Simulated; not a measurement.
The start is a generated trial cell of ScAu in the AFLOW prototype AB_cI16_199_a_a (B_a). The structure is fully relaxed (lattice and positions, P = 0) with PBE (plane waves to 420 eV, PAW, scalar-relativistic). The first steps use a coarse 7×7×7 k-mesh.

Initial structure:
```
ScAu
1.0
   -3.39047     3.39047     3.39047
    3.39047    -3.39047     3.39047
    3.39047     3.39047    -3.39047
Au Sc
4 4
Direct
  0.91200   0.91200   0.91200
  0.50000   0.00000   0.58800
  0.00000   0.58800   0.50000
  0.58800   0.50000   0.00000
  0.43060   0.43060   0.43060
  0.50000   0.00000   0.06940
  0.00000   0.06940   0.50000
  0.06940   0.50000   0.00000
```

**Question.** Which atoms feel the largest initial force, and how large is it?

**Answer.** 1.46 eV/Å, on Sc5, Sc6, Sc7, Sc8 (atoms numbered as listed).

**Question.** What symmetry does the relaxed structure have?

**Answer.** The space group goes from I2₁3 (No. 199) to Pm-3m (No. 221); the end is CsCl type, with 2 atoms in the primitive cell.

**Question.** By how much does the energy per atom fall from start to end?

**Answer.** 0.21 eV/atom.

**Question.** How do the shortest distances between atoms change?

**Answer.** The closest pairs of elements (up to four, under 3.6 Å), start → end: Au–Sc 2.83 → 2.95 Å; Au–Au 2.86 → 3.41 Å; Sc–Sc 2.96 → 3.41 Å.

**Question.** Write out the relaxed structure.

**Answer.** 
```cif
data_AuSc
_chemical_formula_sum 'Au1 Sc1'
_space_group_name_H-M_alt 'Pm-3m'
_space_group_IT_number 221
_space_group_name_Hall '-P 4 2 3'
_cell_length_a 3.40562
_cell_length_b 3.40562
_cell_length_c 3.40562
_cell_angle_alpha 90.000
_cell_angle_beta 90.000
_cell_angle_gamma 90.000
loop_
_atom_site_label
_atom_site_type_symbol
_atom_site_symmetry_multiplicity
_atom_site_Wyckoff_symbol
_atom_site_fract_x
_atom_site_fract_y
_atom_site_fract_z
_atom_site_occupancy
Au1 Au 1 a 0.00000 0.00000 0.00000 1
Sc1 Sc 1 b 0.50000 0.50000 0.50000 1
```

Final values are on a 14×14×14 k-mesh of the relaxed cell. No spin polarisation in the result.

The run could not lose the symmetry of its start.
